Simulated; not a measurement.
Consider the following.

WCl4:
```cif
data_Cl8W2
_chemical_formula_sum 'W2 Cl8'
_space_group_name_H-M_alt 'P 1'
_space_group_IT_number 1
_cell_length_a 6.75774
_cell_length_b 6.75774
_cell_length_c 8.14698
_cell_angle_alpha 54.715
_cell_angle_beta 125.285
_cell_angle_gamma 123.027
loop_
_space_group_symop_operation_xyz
  'x, y, z'
loop_
_atom_site_label
_atom_site_type_symbol
_atom_site_fract_x
_atom_site_fract_y
_atom_site_fract_z
_atom_site_occupancy
W1 W 0.20381 0.20381 0.00000 1
W2 W 0.79619 0.79619 0.00000 1
Cl1 Cl 0.31846 0.68154 0.84564 1
Cl2 Cl 0.68154 0.31846 0.15436 1
Cl3 Cl 0.78227 0.21773 0.81515 1
Cl4 Cl 0.21773 0.78227 0.18485 1
Cl5 Cl 0.21266 0.26389 0.69700 1
Cl6 Cl 0.78734 0.73611 0.30300 1
Cl7 Cl 0.26389 0.21266 0.30300 1
Cl8 Cl 0.73611 0.78734 0.69700 1
```

This is the r²SCAN+D4-relaxed structure.

Question: All from the unnamed program at the r²SCAN+D4 level (PAW), unless another level is named. Estimate the Bader charges.

Answer: W +1.92, Cl -0.54 to -0.44 e.

Space group C2/m. The workflow started from a Materials Project entry (that database holds measured and hypothetical structures alike); the Crystallography Open Database copy checked does not list it. Its standing as an ambient phase is unchecked. Symmetry was held in the r²SCAN+D4 relaxation; whether a distortion lowers the energy is not shown. No spin polarisation was allowed. Scalar-relativistic: spin–orbit coupling is off unless named, which matters more the heavier the elements.

Potentials: the later of the program's two PAW sets.
